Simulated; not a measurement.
Raman lines of transverse zone-centre modes from LDA in a plane-wave PAW code:

ω (cm⁻¹): 303 (m), 424 (vs)

Which of these materials gives this?
(A) ZnSe, rock salt
(B) MgF2, rutile
(C) ZnS, rock salt
(D) BeO, wurtzite

B, MgF2, rutile

Space group P4_2/mnm (rutile). The LDA relaxation kept the symmetry of its start.

Potentials: the earlier of the program's two PAW sets. The files were generated under PBE; for other functionals the program regenerates the frozen cores, and for LDA and PBEsol the local potential too.
